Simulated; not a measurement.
Consider the following.

Starting cell, HgS (cinnabar type, space group P3_221):

```
CELL_PARAMETERS angstrom
      4.13867     0.00000     0.00000
     -2.06933     3.58419     0.00000
      0.00000     0.00000     9.40786
ATOMIC_POSITIONS crystal
  Hg 0.71009 0.00000 0.66667
  Hg 0.00000 0.71009 0.33333
  Hg 0.28991 0.28991 0.00000
  S  0.49985 0.00000 0.16667
  S  0.00000 0.49985 0.83333
  S  0.50015 0.50015 0.50000
```

In this cell atom 5 (S, nearest neighbour Hg at 2.387 Å; its periodic images, 4.1 Å or more away, move with it) is moved by s along Cartesian [110], unit vector (0.707, 0.707, 0.000); all other atoms and the cell stay fixed.

The numbers are results of PBEsol (plane waves to 420 eV, PAW, scalar-relativistic), not measurements. k mesh 8×8×3 (Γ-centred), Fermi-Dirac smearing 0.05 eV. E stands for the smeared free energy. HgS was relaxed with its symmetry unable to fall. Spin-orbit coupling is left out, though Hg is heavy. ΔE is measured from the undisplaced structure.

The scan covers s from -0.240 to 0.240 Å in 11 points.

### Question
Is this a single well or a double well?

### Answer
A single well with its minimum at or next to zero displacement.

### Question
Is the energy the same for displacements of ±0.240 Å, and if not, which side lies higher?

### Answer
Not even: the negative side lies higher at ±0.240 Å. With its periodic images moving along, the atom's site symmetry in this cell is 2.

### Question
What force acts on the atom along the line at s = -0.240 Å?

### Answer
1.04 eV/Å.

### Question
What is the force constant k = d²E/ds² of this move at s = 0?

### Answer
3.72 eV/Å².

(A displaced cell: forces are minus the slopes of the energy, force constants its curvatures, and phonons follow from these.)
